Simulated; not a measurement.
La₂MgVO₆ in space group R-3 (No. 148; La on 6c, Mg on 3b, V on 3a, O on 18f) at seven volumes, DFT-r²SCAN with PAW potentials, shape and atoms relaxed at each. One row is withheld.

| V (Å³/atom) | P (GPa) | gap on the k-mesh (eV) |
|---|---|---|
| 10.819 | 19.69 | 0.57 |
| 11.176 | 12.00 | 0.61 |
| 11.532 | 5.50 | 0.62 |
| 11.889 | 0.00 | 0.63 |
| 12.246 | -4.65 | 0.64 |
| 12.602 | ? | ? |
| 12.959 | -11.87 | 0.66 |

Question: Fit the shown pressures and predict the withheld one.

Answer: Third-order Birch–Murnaghan: P = (3/2)B₀(x^(7/2) − x^(5/2))[1 + (3/4)(B′ − 4)(x − 1)] with x = (V₀/V)^(2/3). Least squares on the six rows gives V₀ = 11.889 Å³/atom, B₀ = 168.0 GPa, B′ = 4.60. At V = 12.602, x = 0.9619 and P = -8.56 GPa. The run itself gave -8.58 GPa.

Question: Do the same for the gap.

Answer: A parabola in y = ln(V/V₀) gives E_g = 0.63 + (0.4)y + (-2)y² eV; at y = 0.0582 that is 0.65 eV. The run gave 0.65 eV.

The workflow started from a Materials Project entry (that database holds measured and hypothetical structures alike); the Crystallography Open Database copy checked does not list it. With Mg and V taken as one species the cell has the higher symmetry R-3c, so it may be an ordered model of a mixed-site phase. Its standing as an ambient phase is unchecked. Symmetry was held in the r²SCAN relaxation; whether a distortion lowers the energy is not shown. The final state is ferromagnetic, chosen from 3 collinear starts compared on coarse meshes (ties went to the first, and starts can fall back to one state), not a proven ground state. Other orbital occupations within this spin state were not tried. No Hubbard U is applied. Scalar-relativistic: spin–orbit coupling is off unless named, which matters more the heavier the elements.

Potentials: the later of the program's two PAW sets.
